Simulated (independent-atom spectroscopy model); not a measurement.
## X-ray reflectivity of WS₂ / WSe₂ / NbN / Ti / GaN

Calculated: specular X-ray reflectivity by Parratt recursion with Névot-Croce roughness and Henke factors; no beam divergence or background; θ is the grazing angle of incidence, not 2θ. Photon energy 6930.3 eV; layers from the top.

| layer | density (g/cm³) | thickness (nm) | roughness of its top (nm) |
| --- | --- | --- | --- |
| WS₂ | 7.29 | 9.48 | 0.24 |
| WSe₂ | 8.02 | 6.35 | 0.56 |
| NbN | 7.51 | 7.69 | 0.87 |
| Ti | 4.09 | 44.3 | 0.19 |
| GaN | 6.15 | substrate | 0.84 |

(θ (°), log₁₀ R): (0.070, -0.01), (0.090, -0.02), (0.110, -0.02), (0.130, -0.02), (0.150, -0.03), (0.170, -0.03), (0.190, -0.04), (0.210, -0.04), (0.230, -0.05), (0.250, -0.06), (0.270, -0.06), (0.290, -0.07), (0.310, -0.08), (0.330, -0.10), (0.350, -0.11), (0.370, -0.14), (0.390, -0.18), (0.410, -0.25), (0.430, -0.38), (0.450, -0.74), (0.470, -1.30), (0.490, -1.34), (0.510, -1.02), (0.530, -0.98), (0.550, -1.19), (0.570, -1.40), (0.590, -1.72), (0.610, -2.23), (0.630, -1.79), (0.650, -1.65), (0.670, -1.65), (0.690, -1.58), (0.710, -1.63), (0.730, -1.93), (0.750, -2.23), (0.770, -2.36), (0.790, -2.65), (0.810, -2.46), (0.830, -2.15), (0.850, -2.14), (0.870, -2.23), (0.890, -2.24), (0.910, -2.33), (0.930, -2.71), (0.950, -3.17), (0.970, -3.00), (0.990, -2.94), (1.010, -2.75), (1.030, -2.48), (1.050, -2.41)

The reflectivity stays below one half from 0.43° on. Away from its ends the grid shows 4 minima deeper than 0.02 in log₁₀ R, and log₁₀ R is -2.4 at 1.05°. Above the critical angle this step would barely resolve the fastest fringes.
